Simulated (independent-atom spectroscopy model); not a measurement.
**X-ray reflectivity of SiC / Sn / SrTiO₃**

Simulated: specular X-ray reflectivity by Parratt recursion with Névot-Croce roughness and Henke factors; no beam divergence or background; θ is the grazing angle of incidence, not 2θ. Photon energy 6930.3 eV; layers from the top.

```csv
layer,density (g/cm³),thickness (nm),roughness of its top (nm)
SiC,3.02,32.1,0.97
Sn,6.99,1.87,0.62
SrTiO₃,5.12,substrate,0.62
```

(θ (°), log₁₀ R): (0.080, -0.01), (0.110, -0.01), (0.140, -0.01), (0.170, -0.01), (0.200, -0.02), (0.230, -0.02), (0.260, -0.04), (0.290, -0.08), (0.320, -1.08), (0.350, -0.27), (0.380, -1.36), (0.410, -1.45), (0.440, -1.17), (0.470, -1.47), (0.500, -2.60), (0.530, -2.36), (0.560, -1.83), (0.590, -1.88), (0.620, -2.39), (0.650, -4.41), (0.680, -2.54), (0.710, -2.26), (0.740, -2.40), (0.770, -3.00), (0.800, -3.82), (0.830, -2.85), (0.860, -2.64), (0.890, -2.80), (0.920, -3.38), (0.950, -3.85), (0.980, -3.17), (1.010, -2.99), (1.040, -3.14), (1.070, -3.64), (1.100, -4.00), (1.130, -3.49), (1.160, -3.32), (1.190, -3.45), (1.220, -3.87), (1.250, -4.19), (1.280, -3.82), (1.310, -3.65), (1.340, -3.75), (1.370, -4.10), (1.400, -4.40), (1.430, -4.15), (1.460, -3.98), (1.490, -4.06), (1.520, -4.34), (1.550, -4.63), (1.580, -4.48), (1.610, -4.33), (1.640, -4.37), (1.670, -4.61), (1.700, -4.88), (1.730, -4.82), (1.760, -4.68), (1.790, -4.71), (1.820, -4.91), (1.850, -5.16)

The reflectivity stays below one half from 0.38° on. Away from its ends the grid shows 11 minima deeper than 0.02 in log₁₀ R, and log₁₀ R is -5.2 at 1.85°.
